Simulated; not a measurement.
Polymorphs of CaF₂, each relaxed with PBEsol (plane waves, PAW):

A: Pnma
a = 5.903 Å, b = 3.564 Å, c = 6.952 Å, α = β = γ = 90.00°

```tsv
atom	site	symmetry	x	y	z
Ca	4c	.m.	0.2495	0.7500	0.3917
F	4c	.m.	0.4817	0.2500	0.1627
F	4c	.m.	0.1420	0.7500	0.0757
```

B: fluorite (Fm-3m)
a = b = c = 5.420 Å, α = β = γ = 90.00°

```json
[
 {"atom": "Ca", "site": "4a", "symmetry": "m-3m", "x": "0.0000", "y": "0.0000", "z": "0.0000"},
 {"atom": "F", "site": "8c", "symmetry": "-43m", "x": "0.2500", "y": "0.2500", "z": "0.2500"}
]
```

**Question.** Order them by energy per atom at 0 K (lowest first) at the level PBEsol.

**Answer.** B (+0 meV/atom), A (+42 meV/atom)

**Question.** Give each one's gap.

**Answer.** A 7.71 eV; B 7.25 eV.

Not the usual ambient phase: A. All cells were relaxed under the symmetry of their starts (and spin orders); stability against distortions was not tested throughout.

Energies hold the estimated change up to a 700 eV cutoff; steps of a few meV lie near the error of the meshes.

Potentials: the earlier of the program's two PAW sets. The files were generated under PBE; for other functionals the program regenerates the frozen cores, and for LDA and PBEsol the local potential too.
